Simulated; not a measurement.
K$_{2}$S:
```cif
data_K2S
_chemical_formula_sum 'K2 S1'
_space_group_name_H-M_alt 'P 1'
_space_group_IT_number 1
_cell_length_a 5.23701
_cell_length_b 5.23701
_cell_length_c 5.23701
_cell_angle_alpha 60.000
_cell_angle_beta 60.000
_cell_angle_gamma 60.000
loop_
_space_group_symop_operation_xyz
  'x, y, z'
loop_
_atom_site_label
_atom_site_type_symbol
_atom_site_fract_x
_atom_site_fract_y
_atom_site_fract_z
_atom_site_occupancy
K1 K 0.25000 0.25000 0.25000 1
K2 K 0.75000 0.75000 0.75000 1
S1 S 0.00000 0.00000 0.00000 1
```

Relaxed with r²SCAN.

Decompose the optical modes at the zone centre into irreducible representations, and say which are infrared and Raman allowed.

Point group m-3m: Γ_opt = T1u + T2g. Infrared: T1u. Raman: T2g.

Assign frequencies (DFPT, plane-wave PAW r²SCAN; without the LO–TO term).

T2g 127, T1u 169 cm⁻¹.

Space group Fm-3m (anti-fluorite). The cell was relaxed with r²SCAN under the symmetry of its start; of distortions, only those at the zone centre were tested.

Potentials: the later of the program's two PAW sets.
